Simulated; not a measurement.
The end point of a relaxation of CoAs. All values below come from PBEsol (plane waves to 420 eV, PAW, scalar-relativistic).

```
CELL_PARAMETERS angstrom
      7.35034     0.00000     0.00000
      0.00000     3.44263     0.00000
      0.00000     0.00000     5.86455
ATOMIC_POSITIONS crystal
  Co 0.39188 0.75000 0.42573
  Co 0.89188 0.75000 0.07427
  Co 0.60812 0.25000 0.57427
  Co 0.10812 0.25000 0.92573
  As 0.69968 0.75000 0.36220
  As 0.19968 0.75000 0.13780
  As 0.30032 0.25000 0.63780
  As 0.80032 0.25000 0.86220
```

Problem. Find the space group and the Wyckoff positions (tolerance 0.01 Å).

Solution. Space group Pnma (No. 62); a = 7.3503 Å, b = 3.4426 Å, c = 5.8646 Å, α = 90.00°, β = 90.00°, γ = 90.00°

```csv
atom,site,symmetry,x,y,z
Co,4c,.m.,0.1081,0.2500,0.9257
As,4c,.m.,0.1997,0.7500,0.1378
```

Problem. Give the shortest distances between elements (the closest pairs, up to four, under 3.6 Å).

Solution. As–Co 2.20 Å; Co–Co 2.50 Å; As–As 3.44 Å.

| Property | Value |
|---|---|
| Volume per atom | 18.55 Å³ |
| Band gap | zero (metallic) |
| Density of states at the Fermi level | about 0.57 states/eV/atom (0.05 eV Fermi–Dirac broadening, 7×14×8 k-mesh) |
| Magnetic moment | zero (the starting moments vanished) |

No spin polarisation in the result: the starting moments vanished. A magnetic state may lie lower.

The run could not lose the symmetry of its start.

The first start was generated by placing the elements on the sites of a structure type. The result is a hypothetical polymorph, not the known phase of CoAs: Co has four As neighbours here, but six in the known MnP-type structure, which has the same space group, Pnma (No. 62).
